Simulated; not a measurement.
BeTe:
```cif
data_Be4Te4
_chemical_formula_sum 'Be4 Te4'
_space_group_name_H-M_alt 'F-43m'
_space_group_IT_number 216
_space_group_name_Hall 'F -4 2 3'
_cell_length_a 5.65687
_cell_length_b 5.65687
_cell_length_c 5.65687
_cell_angle_alpha 90.000
_cell_angle_beta 90.000
_cell_angle_gamma 90.000
loop_
_atom_site_label
_atom_site_type_symbol
_atom_site_symmetry_multiplicity
_atom_site_Wyckoff_symbol
_atom_site_fract_x
_atom_site_fract_y
_atom_site_fract_z
_atom_site_occupancy
Be1 Be 4 a 0.00000 0.00000 0.00000 1
Te1 Te 4 d 0.75000 0.75000 0.75000 1
```
(The calculation used a cell of 2 atoms; values per cell refer to that cell.)

Relaxed with r²SCAN.

Problem. Decompose the optical modes at the zone centre into irreducible representations, and say which are infrared and Raman allowed.

Solution. Point group -43m: Γ_opt = T2. Infrared: T2. Raman: T2.

Problem. Assign frequencies (DFPT, plane-wave PAW r²SCAN; without the LO–TO term).

Solution. T2 455 cm⁻¹.

The r²SCAN relaxation kept the symmetry of its start. Scalar-relativistic: spin–orbit coupling is off unless named, which matters more the heavier the elements.

Potentials: the earlier of the program's two PAW sets. The files were generated under PBE; for other functionals the program regenerates the frozen cores, and for LDA and PBEsol the local potential too.
